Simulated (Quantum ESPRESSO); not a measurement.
```cif
data_HAlGeSr
_chemical_formula_sum 'H1 Al1 Ge1 Sr1'
_space_group_name_H-M_alt 'P 1'
_space_group_IT_number 1
_cell_length_a 4.23228
_cell_length_b 4.23228
_cell_length_c 4.82418
_cell_angle_alpha 90.000
_cell_angle_beta 90.000
_cell_angle_gamma 120.000
loop_
_space_group_symop_operation_xyz
  'x, y, z'
loop_
_atom_site_label
_atom_site_type_symbol
_atom_site_fract_x
_atom_site_fract_y
_atom_site_fract_z
_atom_site_occupancy
H1 H 0.00000 0.00000 0.09898 1
Al1 Al 0.00000 0.00000 0.46266 1
Ge1 Ge 0.66667 0.33333 0.56193 1
Sr1 Sr 0.33333 0.66667 0.00563 1
```

Cell and atoms were relaxed with PBEsol from Materials Project entry mp-980057, within its symmetry.

Question: What does norm-conserving PBE (stringent potentials; Quantum ESPRESSO, 124 Ry, without SOC) give for the electronic structure near the Fermi level?

Answer: The PBE gap is 0.58 eV; at least one edge lies off the plotted path, at a point of the SCF mesh. The smallest direct gap is 1.36 eV. Spin-orbit splittings are left out.

The structure is a Materials Project entry; no match was found in the copy of COD used, and its stability was not checked.
